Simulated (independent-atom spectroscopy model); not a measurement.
Computed as the mass-weighted sum of elemental attenuation coefficients from the Elam tables.

Task: What fraction of a narrow beam of 661.7 keV photons passes 23 mm of PaBr₅ (density 4.543 g/cm³)?

Result: The formula mass is 630.6 g/mol (xraylib weights).

```csv
element,atoms,mass fraction,μ/ρ (cm²/g),product
Pa,1,0.3664,0.1296,0.04749
Br,5,0.6336,0.07125,0.04515
```

The sum is μ/ρ = 0.09264 cm²/g, so μ = 0.4209 cm⁻¹ and the transmission is exp(−μt) = 0.380.
